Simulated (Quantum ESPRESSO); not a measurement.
pw.x input (Quantum ESPRESSO 7.5; PBE, PseudoDojo stringent norm-conserving files, scalar-relativistic):

```
&CONTROL
  calculation = 'scf'
  pseudo_dir = './pseudo'
  outdir = './out'
  tprnfor = .true.
  tstress = .true.
/
&SYSTEM
  ibrav = 0
  nat = 8
  ntyp = 3
  ecutwfc = 114.0
  ecutrho = 456.0
  occupations = 'smearing'
  smearing = 'fd'
  degauss = 0.002
  nbnd = 51
/
&ELECTRONS
  conv_thr = 8e-10
/
ATOMIC_SPECIES
N 14.0070 N.upf
Al 26.9815 Al.upf
Ga 69.7230 Ga.upf
CELL_PARAMETERS angstrom
  5.143164813000   0.000000000000  -0.000255520000
  0.000000000000   3.165703312000   0.000000000000
 -0.003983510000   0.000000000000   5.479616958000
ATOMIC_POSITIONS crystal
N   0.119609284700   0.500000000000   0.340180605400
N   0.117595846100   0.000000000000   0.826290612100
N   0.620291914300   0.000000000000   0.166152300800
N   0.631304756300   0.500000000000   0.667322055100
Al   0.000656526400   0.500000000000   0.667418685200
Ga   0.499103931000   0.500000000000   0.335037859700
Ga   0.499051695200   0.000000000000   0.831414190000
Ga   0.999786046000   0.000000000000   0.166183691800
K_POINTS automatic
6 8 6 0 0 0
```

End of the output:

```
     total energy              =   -1578.00816366 Ry
     estimated scf accuracy    <       0.00000004 Ry
     total energy              =   -1578.00816367 Ry
     estimated scf accuracy    <          1.0E-08 Ry
     total energy              =   -1578.00816367 Ry
     estimated scf accuracy    <          2.0E-09 Ry
[...]
     the Fermi energy is    11.6901 ev
!    total energy              =   -1578.00816367 Ry
     estimated scf accuracy    <          7.6E-11 Ry
     smearing contrib. (-TS)   =       0.00000000 Ry
     internal energy E=F+TS    =   -1578.00816367 Ry
     The total energy is F=E-TS. E is the sum of the following terms:
     one-electron contribution =   -1303.93498609 Ry
     hartree contribution      =     673.63621654 Ry
     xc contribution           =    -182.38553072 Ry
     ewald contribution        =    -765.32386340 Ry
     convergence has been achieved in  13 iterations
     Forces acting on atoms (cartesian axes, Ry/au):
     atom    1 type  1   force =    -0.00161859    0.00000000    0.00440292
     atom    2 type  1   force =    -0.00292095    0.00000000   -0.00404773
     atom    3 type  1   force =     0.00009503    0.00000000    0.00008883
     atom    4 type  1   force =     0.00460209    0.00000000    0.00001788
     atom    5 type  2   force =    -0.00039413    0.00000000   -0.00055821
     atom    6 type  3   force =     0.00022481    0.00000000   -0.00018906
     atom    7 type  3   force =     0.00024428    0.00000000    0.00015068
     atom    8 type  3   force =    -0.00023254    0.00000000    0.00013468
     Total force =     0.008296     Total SCF correction =     0.000032
     Computing stress (Cartesian axis) and pressure
          total   stress  (Ry/bohr**3)                   (kbar)     P=       50.31
   0.00034204   0.00000000   0.00000134           50.32        0.00        0.20
   0.00000000   0.00034072   0.00000000            0.00       50.12        0.00
   0.00000134   0.00000000   0.00034332            0.20        0.00       50.50
```
In a gapped system the printed Fermi energy is only some level inside the gap.

Spin-orbit coupling is not included.

Geometry relaxed with PBEsol.
